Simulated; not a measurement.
ZnSnO3:
```xyz
10
Lattice="2.6710 1.5421 4.7365 -2.6710 1.5421 4.7365 0.0000 -3.0842 4.7365" Properties=species:S:1:pos:R:3 pbc="T T T"
Zn     0.0000     0.0000     4.1739
Zn     0.0000     0.0000    11.2786
Sn     0.0000     0.0000     0.1733
Sn     0.0000     0.0000     7.2780
O      1.6205     0.0516     5.8938
O     -0.8550     1.3776     5.8938
O     -0.7656    -1.4292     5.8938
O      0.7656     1.6549     8.2621
O     -1.8160    -0.1645     8.2621
O      1.0504    -1.4905     8.2621
```

Relaxed with PBE. Special points in fractions of this cell's reciprocal vectors: Γ (0.000, 0.000, 0.000); T (0.500, 0.500, 0.500); H2 (0.763, 0.237, 0.500); H0 (0.500, -0.237, 0.237); L (0.500, 0.000, 0.000); S0 (0.369, -0.369, 0.000); S2 (0.631, 0.000, 0.369); F (0.500, 0.000, 0.500).

List the band energies nearest the valence-band maximum at these points for DFT-PBE with PAW potentials.

In eV from the valence-band maximum; about four levels below and three above (degenerate sets whole), none deeper than 8.9 eV; points with the same levels are listed once.

```json
[
 {"k": "Γ", "below": "-0.50 -0.50 -0.50 0.00 0.00", "above": "1.10 5.59 6.01"},
 {"k": "T", "below": "-0.26 -0.26 -0.26 -0.26", "above": "4.13 4.13 6.94 6.94"},
 {"k": "H2", "below": "-0.61 -0.61 -0.24 -0.24", "above": "4.78 4.78 6.43 6.43"},
 {"k": "L", "below": "-0.71 -0.71 -0.23 -0.23", "above": "4.31 4.31 6.21 6.21"},
 {"k": "S0", "below": "-0.72 -0.60 -0.21 -0.19", "above": "4.54 4.80 6.28"},
 {"k": "F", "below": "-0.83 -0.65 -0.22 -0.16", "above": "4.42 5.64 6.01"}
]
```

Space group R3c. Symmetry was held in the PBE relaxation. Scalar-relativistic: spin–orbit coupling is off unless named, which matters more the heavier the elements.

Potentials: the later of the program's two PAW sets.
